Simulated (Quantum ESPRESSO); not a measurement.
**TlF: field gradients at the nuclei**

```
CELL_PARAMETERS angstrom
      6.13598     0.00000     0.00000
      0.00000     5.56128     0.00000
      0.00000     0.00000     5.04399
ATOMIC_POSITIONS crystal
  Tl 0.25607 0.51101 0.25000
  Tl 0.74393 0.48899 0.75000
  Tl 0.25607 0.98899 0.75000
  Tl 0.74393 0.01101 0.25000
  F  0.86288 0.57920 0.25000
  F  0.13712 0.42080 0.75000
  F  0.86288 0.92080 0.75000
  F  0.13712 0.07920 0.25000
```
The geometry is a computed Materials Project entry, not a measured one. It is TlF in Pbcm; whether this form has been observed was not checked. Stability against distortions was not tested. Forces on the atoms reach 0.14 eV/Å at this level.

Computed: field gradients by PBE PAW (JTH datasets; density from pw.x of a modified build of Quantum ESPRESSO, gradients reconstructed from it by a script), 22.5 Ha, k-mesh 4×4×5 through Γ.

```
site                   site symmetry  Vzz (a.u.)   η_Q  ∣C_Q∣ (MHz)
---------------------  -------------  ----------  ----  -----------
Tl (atoms 1, 2, 3, 4)              m      -1.269  0.01            –
F (atoms 5, 6, 7, 8)               m       0.202  0.36            –
```

Convention: |Vzz| is the largest principal value, η_Q = (Vxx − Vyy)/Vzz, |C_Q| = |eQVzz/h|. Cores are frozen. Against all-electron runs on small test molecules, this scheme's |Vzz| missed by −6 to +4 % (−29 % in KF) on F. Tl had no test against all-electron runs. Spin–orbit coupling is left out, a limit on Tl. The structure is static (0 K, no zero-point motion).
